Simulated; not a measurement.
A starting guess for TiTe₂:

```yaml
crystal:
  lattice:
    - [1.73233, 1.00016, 6.70734]
    - [-1.73233, 1.00016, 6.70734]
    - [0.00000, -2.00033, 6.70734]
  atoms:
    - { symbol: Ti, position: [0.00000, 0.00000, 0.00000] }
    - { symbol: Te, position: [0.75230, 0.75230, 0.75230] }
    - { symbol: Te, position: [0.58100, 0.58100, 0.58100] }
```

Question: What pressure and largest force component does DFT-LDA with PAW potentials find here?

Answer: 9.4 GPa and 1.29 eV/Å.

Question: Cell and atoms are relaxed under the start's symmetry. What changes?

Answer: The volume grows by 8.1 % and the energy changes by -90 meV/atom; space group R3m. Structure at the end of this first relaxation, on a coarse k-mesh:
```yaml
crystal:
  lattice:
    - [1.83393, 1.05882, 6.46807]
    - [-1.83393, 1.05882, 6.46807]
    - [0.00000, -2.11763, 6.46807]
  atoms:
    - { symbol: Ti, position: [0.00040, 0.00040, 0.00040] }
    - { symbol: Te, position: [0.75590, 0.75590, 0.75590] }
    - { symbol: Te, position: [0.57699, 0.57699, 0.57699] }
```

The cell is a constructed one: a structure type filled with these elements; neither database checked (COD, Materials Project) lists it. COD files the formula under space group No. 164. Whether it is the stable phase at ambient conditions was not checked. Symmetry was held in the LDA relaxation; its stability against distortions is not shown here. No spin polarisation was allowed. A crystal of weakly bound layers computed without a dispersion correction: the cell and the soft elastic constants depend strongly on that. Scalar-relativistic: spin–orbit coupling is off unless named, which matters more the heavier the elements.

Potentials: the later of the program's two PAW sets.
